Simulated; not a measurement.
Input and command of a calculation (plane waves; scalar-relativistic PAW potentials unless the input names others):

```yaml
crystal:
  lattice:
    - [-1.6971815548, 1.6971815548, 5.1231418391]
    - [1.6971815548, -1.6971815548, 5.1231418391]
    - [1.6971815548, 1.6971815548, -5.1231418391]
  atoms:
    - { symbol: Hf, position: [0.0, 0.0, 0.0] }
    - { symbol: Ta, position: [0.6806205405, 0.6806205405, 0.0] }
    - { symbol: Ta, position: [0.3193794595, 0.3193794595, 0.0] }
basis:
  ecutwfc: 420
kpoints:
  mp_grid: { grid: [20, 20, 20] }
hamiltonian:
  xc: pbe
  pseudopotentials: { kind: nc }
scf:
  occupations: { method: gaussian, width: 0.1 }
  max_iter: 50
output:
  forces: true
  eigenvalues: true
  stress: true
magnetization:
  spin_polarized: true
  spin_orbit: true
```

```bash
dft run input.yaml --threads 1 --pin off --max-ram 2560MiB --backend cpu --events-out ev --progress --plain --runs-dir out
```

What will the program do with this input?

The program refuses it, because of spin-orbit coupling on scalar files and without noncollinear: true (magnetization: not typed → {"spin_polarized": true, "spin_orbit": true}; hamiltonian.pseudopotentials: not typed → {"kind": "nc"}). Without those keys it is accepted.

Abridged log:
```
Error: 2 input errors — fix all and re-run
  1. inconsistent input (magnetization.spin_orbit, magnetization.noncollinear): true requires noncollinear: true — spin–orbit coupling acts on 2-spinor wavefunctions; set both flags
  2. inconsistent input (magnetization.spin_orbit, hamiltonian.pseudopotentials.kind): true requires a fully-relativistic hamiltonian.pseudopotentials.kind (nc_fr or paw_fr), or kind: all_electron without datasets and paw, which then solves Dirac's equation on LAPW. paw_fr resolves this project's PAW files (source: dft) by j as it reads them
```